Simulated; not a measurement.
TeMo (rock salt), relaxed with PBE (plane waves, PAW): a = b = c = 5.5659 Å, α = β = γ = 90.00°.

- ΔH_f (eV/atom): 0.91
- B₀ by P(V) fit (GPa): 113

Problem. The same phase is relaxed and computed with PBEsol in the same code. What are the cell and these values now?

Solution. a = 5.4886 Å, b = 5.4886 Å, c = 5.4886 Å, α = 90.00°, β = 90.00°, γ = 90.00°.

- ΔH_f (eV/atom) = 0.88
- B₀ by P(V) fit (GPa) = 129

Typed or built starts, not in the databases checked: TeMo, rock salt. Unstable at this level: TeMo, rock salt with PBEsol. All cells were relaxed under the symmetry of their starts (and spin orders); stability against distortions was not tested throughout. Named crystals with no word on spin ran without spin polarisation. Scalar-relativistic: spin–orbit coupling is off unless named, which matters more the heavier the elements.

Potentials: the earlier of the program's two PAW sets. The files were generated under PBE; for other functionals the program regenerates the frozen cores, and for LDA and PBEsol the local potential too.

The program is a plane-wave DFT code.

Formation energies count from the lowest solids of the elements computed at the same level, not from gases.
